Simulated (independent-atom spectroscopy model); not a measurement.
Ion backscattering of Mn₃CuN

Material: Mn₃CuN, density 7.17 g/cm³ (from a DFT-relaxed cell). Calculated for a thin film: kinematic factor at the mean atomic weight, Rutherford cross section in the laboratory frame with L'Ecuyer screening, area = atoms × cross section. Energy loss, isotope splitting and nuclear resonances are left out, resolution is ideal, and atoms about as light as the ion give no peak.

Input settings:

```yaml
task: "rbs"
elements: ["Mn", "Cu", "N"]
counts: [3, 1, 1]
density: 7.17   # g/cm^3
ion: "He"
ion_energy: 2.0   # MeV
scattering_angle: 170   # deg
```

Conditions: 2 MeV ⁴He ions, scattering angle 170°.

```tsv
energy (keV)	assignment	relative intensity	kinematic factor	cross section (b/sr)
623	N	2.2	0.3113	0.0545
1497	Mn	100.0	0.7485	0.811
1557	Cu	44.9	0.7785	1.09
```

Question: How do the shares of the listed intensity compare with the atomic fractions?

Answer: Mn: 67.9 % of the intensity, 60.0 % of the atoms; Cu: 30.5 % of the intensity, 20.0 % of the atoms; N: 1.5 % of the intensity, 20.0 % of the atoms. The Rutherford cross section grows roughly as Z².
